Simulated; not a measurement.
SiO₂ (space group Fd-3m)

```
CELL_PARAMETERS angstrom
      0.00000     3.70063     3.70063
      3.70063     0.00000     3.70063
      3.70063     3.70063     0.00000
ATOMIC_POSITIONS crystal
  Si 0.75000 0.75000 0.75000
  Si 0.50000 0.50000 0.50000
  O  0.62500 0.62500 0.12500
  O  0.62500 0.12500 0.62500
  O  0.62500 0.62500 0.62500
  O  0.12500 0.62500 0.62500
```

The relaxed cell is deformed in two ways at once: its volume V is scaled, and at that volume it is stretched along z (the c axis of the conventional cell) so that c/a changes. Fractional atomic positions are held.

These are r2SCAN (plane waves to 500 eV, PAW, scalar-relativistic) values and carry that method's errors. k mesh 8×8×8 (Γ-centred), Fermi-Dirac smearing 0.05 eV. Compression counts positive. SiO2 was relaxed with its symmetry unable to fall. This is a high-temperature form of SiO2.

At one point of the scan the stress tensor (GPa) is:

```
    4.2      0.0      0.0
    0.0      4.2      0.0
    0.0      0.0      5.0
```

Q: Which point is it?
(A) V/V₀ = 0.973, (c/a)/(c/a)₀ = 0.987
(B) V/V₀ = 0.920, (c/a)/(c/a)₀ = 1.013
(C) V/V₀ = 0.973, (c/a)/(c/a)₀ = 1.013
(D) V/V₀ = 0.973, (c/a)/(c/a)₀ = 0.960

A: A, V/V₀ = 0.973, (c/a)/(c/a)₀ = 0.987

(A scan under strain: stresses follow from slopes of the energy per volume, elastic moduli from its curvatures.)
